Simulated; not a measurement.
CaBr2:
```
CaBr2
1.0
    6.58695     0.00000     0.00000
    0.00000     6.93334     0.00000
    0.00000     0.00000     4.33710
Ca Br
2 4
Direct
  0.00000   0.00000   0.00000
  0.50000   0.50000   0.50000
  0.26397   0.33749   0.00000
  0.73603   0.66251   0.00000
  0.76397   0.16251   0.50000
  0.23603   0.83749   0.50000
```

Relaxed with r²SCAN. Special points in fractions of this cell's reciprocal vectors: Γ (0.000, 0.000, 0.000); X (0.500, 0.000, 0.000); S (0.500, 0.500, 0.000); Y (0.000, 0.500, 0.000); Z (0.000, 0.000, 0.500); U (0.500, 0.000, 0.500); R (0.500, 0.500, 0.500); T (0.000, 0.500, 0.500).

Q: List the band energies nearest the valence-band maximum at these points for r²SCAN (plane waves, PAW).

A: In eV from the valence-band maximum; about four levels below and three above (degenerate sets whole), none deeper than 8.9 eV; points with the same levels are listed once.

| k | below | above |
|---|---|---|
| Γ | -0.33 -0.03 -0.02 0.00 | 5.18 5.47 5.70 |
| X | -0.63 -0.63 -0.05 -0.05 | 5.63 5.63 6.42 6.42 |
| S | -0.61 -0.61 -0.47 -0.47 | 5.49 5.49 6.24 6.24 |
| Y | -0.68 -0.68 -0.19 -0.19 | 5.59 5.59 6.45 6.45 |
| Z | -0.83 -0.83 -0.46 -0.46 | 6.17 6.17 6.29 6.29 |
| U | -0.76 -0.76 -0.21 -0.21 | 5.75 5.75 6.42 6.42 |
| R | -0.31 -0.31 -0.31 -0.31 | 6.02 6.02 6.03 6.03 |
| T | -0.56 -0.56 -0.36 -0.36 | 5.40 5.40 6.47 6.47 |

Space group Pnnm. The first step of the workflow began from a Materials Project structure, measured or hypothetical; the Crystallography Open Database files this formula in space group No. 58, but the cells were not matched. Whether it is the stable phase at ambient conditions was not checked. The cell was relaxed with r²SCAN under the symmetry of its start; its stability against distortions is not shown here. Spin–orbit coupling is left out wherever it is not named.

Potentials: the later of the program's two PAW sets.
